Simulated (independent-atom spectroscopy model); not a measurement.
**Dy₂Pb₂O₇: electron-excited X-ray lines**

Material: Dy₂Pb₂O₇, density 9.34 g/cm³ (from a DFT-relaxed cell). Calculated thin-foil intensities (RBEB ionisation, xraylib yields and rates) for an ideal detector. Only a fixed set of main lines is modelled (Kα, Kβ; from Sc Lℓ, Lη, Lα, Lβ1-4,6,15, Lγ1-3; from Gd Mα and Mβ, which are rough), and Siegbahn partners within 80 eV are merged at their weighted mean. Lines under 0.5 % are left out.

Input settings:

```yaml
task: "edx"
elements: ["Dy", "Pb", "O"]
counts: [2, 2, 7]
density: 9.34   # g/cm^3
beam_energy: 120.0   # keV
range_end: 40   # keV
```

Conditions: 120 keV beam, spectrum up to 40 keV.

Peaks as energy (keV) (assignment, relative intensity): 0.525 (O Kα1,2, 100.0), 1.291 (Dy Mα1,2, 36.4), 1.328 (Dy Mβ, 13.8), 2.347 (Pb Mα1,2, 87.0), 2.444 (Pb Mβ, 44.9), 5.743 (Dy Lℓ, 2.1), 6.491 (Dy Lα1,2, 48.6), 6.534 (Dy Lη, 0.57), 7.204 (Dy Lβ4, 4.1), 7.248 (Dy Lβ1, 21.3), 7.370 (Dy Lβ3, 5.7), 7.636 (Dy Lβ2,15, 8.2), 8.426 (Dy Lγ1, 3.7), 8.737 (Dy Lγ2,3, 2.4), 9.184 (Pb Lℓ, 2.5), 10.450 (Pb Lα2, 4.9), 10.551 (Pb Lα1, 42.8), 12.142 (Pb Lβ6, 0.62), 12.307 (Pb Lβ4, 2.1), 12.614 (Pb Lβ1, 16.2), 12.620 (Pb Lβ2,15, 9.1), 12.794 (Pb Lβ3, 2.3), 14.765 (Pb Lγ1, 3.3), 15.097 (Pb Lγ2, 0.54), 15.216 (Pb Lγ3, 0.64).

Question: How do the shares of the listed intensity compare with the atomic fractions?

Answer: Pb: 46.8 % of the intensity, 18.2 % of the atoms; Dy: 31.6 % of the intensity, 18.2 % of the atoms; O: 21.6 % of the intensity, 63.6 % of the atoms. Ionisation cross sections and fluorescence yields differ from line to line.
